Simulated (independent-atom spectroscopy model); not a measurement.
X-ray reflectivity of Pd / MoS₂ / WS₂ / Si₃N₄ / SiO₂

Simulated: specular X-ray reflectivity by Parratt recursion with Névot-Croce roughness and Henke factors; no beam divergence or background; θ is the grazing angle of incidence, not 2θ. Photon energy 8047.8 eV; layers from the top.

```csv
layer,density (g/cm³),thickness (nm),roughness of its top (nm)
Pd,10.79,24,0.59
MoS₂,4.91,50.7,0.77
WS₂,7.49,1.76,0.59
Si₃N₄,2.96,33.8,0.59
SiO₂,2.2,substrate,0.17
```

```
θ (°)  log₁₀ R
 0.06    -0.01
 0.07    -0.01
 0.08    -0.01
 0.09    -0.02
  0.1    -0.02
 0.11    -0.02
 0.12    -0.02
 0.13    -0.02
 0.14    -0.03
 0.15    -0.03
 0.16    -0.03
 0.17    -0.03
 0.18    -0.03
 0.19    -0.04
  0.2    -0.04
 0.21    -0.04
 0.22    -0.04
 0.23    -0.05
 0.24    -0.05
 0.25    -0.05
 0.26    -0.06
 0.27    -0.06
 0.28    -0.06
 0.29    -0.07
  0.3    -0.07
 0.31    -0.08
 0.32    -0.08
 0.33    -0.09
 0.34    -0.09
 0.35    -0.10
 0.36    -0.11
 0.37    -0.12
 0.38    -0.13
 0.39    -0.14
  0.4    -0.16
 0.41    -0.18
 0.42    -0.21
 0.43    -0.25
 0.44    -0.31
 0.45    -0.40
 0.46    -0.54
 0.47    -0.72
 0.48    -0.84
 0.49    -0.92
  0.5    -0.90
 0.51    -0.85
 0.52    -0.86
 0.53    -0.96
 0.54    -1.11
 0.55    -1.25
```

The reflectivity stays below one half from 0.44° on. Away from its ends the grid shows 1 minimum deeper than 0.02 in log₁₀ R, and log₁₀ R is -1.2 at 0.55°.
